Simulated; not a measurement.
Values for one crystal, relaxed and computed with DFT-PBE with PAW potentials; other levels are named.

| Quantity | Value |
|---|---|
| Volume per atom | 10.73 Å³ |
| Electronic character | metallic (no gap) |
| Poisson's ratio | 0.24 |
| Zone-centre stability | no imaginary mode at Γ |
| Elastic constants (relaxed ions, GPa) | C11 = 581, C12 = 204, C13 = 162, C33 = 621, C44 = 191 |
| Pressure derivative B′ | 4.3 |
| Bulk modulus (Birch–Murnaghan fit) | 315 GPa |

Pick the material that matches.
A) Hf2Si, I4/mcm (Hf on 8h, Si on 4a)
B) CaGaSi, P-6m2 (Ca on 1e, Ga on 1b, Si on 1d)
C) NbN, NiAs type
D) Ag2F, anti-CdI2 type

C, NbN, NiAs type

Space group P6_3/mmc (NiAs type). The first step of the workflow began from a Materials Project structure, measured or hypothetical; the Crystallography Open Database files this formula in space group No. 194, but the cells were not matched. It is not the phase usual at ambient conditions (space group No. 225). Symmetry was held in the PBE relaxation. No spin polarisation was allowed. As this level gives no gap, shear constants depend on the k-mesh and smearing (Fermi–Dirac, 0.1 eV here). Scalar-relativistic: spin–orbit coupling is off unless named, which matters more the heavier the elements.

Potentials: the later of the program's two PAW sets.
